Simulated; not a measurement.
CmP2 in the CdI2-type structure

Computed with an electronic-structure code (plane waves, PAW, 420 eV cutoff): PBE+U (U_eff = 4 eV on Cm 5f), scalar-relativistic, collinear spin, Γ-centred 8×8×4 mesh, 0.05 eV Gaussian smearing; PAW files: the program's generated set soft_2.

```
Cm P
1.0
     4.57982    0.00000    0.00000
    -2.28991    3.96624    0.00000
     0.00000    0.00000    5.12580
Cm P
1 2
Direct
  0.00000 0.00000 0.00000
  0.33333 0.66667 0.22620
  0.66667 0.33333 0.77380
```

This is a trial structure made by placing the elements on a prototype's sites, so it needn't be the stable form.

The geometry is fixed. Moments are started on Cm in several ways. q is the propagation vector of an order in a doubled cell, in units of this cell's reciprocal vectors; doubled cells take an equivalent mesh or are counted from a ferromagnetic run in the same cell, unless said otherwise. Energies count from the first row, the state in which the cell was relaxed.

The starts:
- ferromagnetic
- no spin polarisation
- antiparallel, q = (0, 0, 1/2)
- antiparallel, q = (0, 1/2, 0)
- antiparallel, q = (0, 1/2, 1/2)

**Question.** Which start ends lowest?

**Answer.** Lowest, alike within 0.5 meV/atom: antiparallel, q = (0, 1/2, 0); antiparallel, q = (0, 1/2, 1/2).

```tsv
start	largest typed moment (μB)	ΔE (meV/atom)	gap on the mesh (eV)	P (GPa)	final spin moments (μB)
ferromagnetic	7.42*	0.0	metal	-4.5	Cm 6.77; P -0.11
no spin polarisation	0.00	2019.1	metal	-7.2	none
antiparallel, q = (0, 0, 1/2)	6.00*	1.2	metal	-4.5	Cm 6.76, -6.76; P -0.14, 0.14
antiparallel, q = (0, 1/2, 0)	6.00*	-1.9	metal	-4.5	Cm 6.79, -6.79; P 0.12, -0.12
antiparallel, q = (0, 1/2, 1/2)	6.00*	-2.2	metal	-4.5	Cm 6.79, -6.79; P 0.07, -0.07
```

A star marks runs that didn't start from the typed moments alone: they went on from the state of an earlier run.

The next distinct energy lies only 2.2 meV/atom above the lowest at one geometry; relaxing each state, or a finer mesh, could change the order.

The atoms aren't at rest in: no spin polarisation (forces up to 0.53 eV/Å), so relaxing would lower that row.

The row without spin polarisation prices the pairing of the open shell's electrons, in one of several fillings that the shell can take under U, not a magnetic ordering energy.

Only orders that fit these small cells were tried, so the real crystal's order may be another.

These numbers lack spin–orbit coupling. Site moments are of spin, integrated over atomic spheres. The structure is built of weakly bound layers, and this functional has no dispersion term, so their spacing and all that hangs on it (volume, the soft elastic constants, low modes, dielectric constants) are poorly given.

A lower state of the open shells can't be excluded.

Timing: 7 of the runs behind this (inputs of 3 to 6 atoms) took 2.6 s to 1.9 min of wall time each (median 11 s), on 2 threads (processor not recorded). Of these: PBE+U single point (5 runs, 3 to 6 atoms), 2.6 to 32 s each; PBE+U fixed-volume relaxation (3 atoms), 11 s. Each time covers all that its run computed. The program was a development build.
